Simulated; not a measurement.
How far is this Al2Cu from the hull?

These are results of DFT PBE, scalar-relativistic, plane waves, PAW, not measurements. All cells share a 420 eV cutoff and Γ-centred k meshes spaced at most about 0.3 Å⁻¹ (about 0.25 or finer for metals, 2π included). No spin polarisation.

Energies over the elements count from the elements' standard structures at the same level, with no fitted energy shifts.

Temperature and zero-point effects are left out.

The competitors are the elements and 6 reference phases of this chemical system (from databases or known types: Al2Cu, Al3Cu, Al3Cu2, Al4Cu9, AlCu, AlCu3), relaxed at the same level; other known phases may be missing.

The candidate was reached from: Al and Cu ordered on bcc sites.

```cif
data_structure
_symmetry_space_group_name_H-M 'P-3m1'
_symmetry_Int_Tables_number 164
_cell_length_a 4.1961
_cell_length_b 4.1961
_cell_length_c 3.0135
_cell_angle_alpha 90.000
_cell_angle_beta 90.000
_cell_angle_gamma 120.000
_cell_volume 45.95
loop_
_atom_site_label
_atom_site_type_symbol
_atom_site_symmetry_multiplicity
_atom_site_Wyckoff_symbol
_atom_site_fract_x
_atom_site_fract_y
_atom_site_fract_z
_atom_site_occupancy
Al1 Al 2 d 0.66667 0.33333 0.75077 1
Cu1 Cu 1 a 0.00000 0.00000 0.00000 1
```

**Question.** Where does it stand against these competitors?

**Answer.** Not the lowest form: another structure of the same formula lies lower. Its formation energy is 0.034 eV/atom. The lowest competing phase at this composition is this:

```
phase      space group             source  share of atoms  ΔE_f (eV/atom)
Al2Cu  Fm-3m (No. 225)  Materials Project          1.0000          -0.185
```

The candidate lies 0.22 eV/atom above this phase. The candidate matches no cell in the subsets of the Crystallography Open Database and the Materials Project at hand. The margin is far too high for a likely synthesis. The Crystallography Open Database lists this formula in another space group (No. 140).
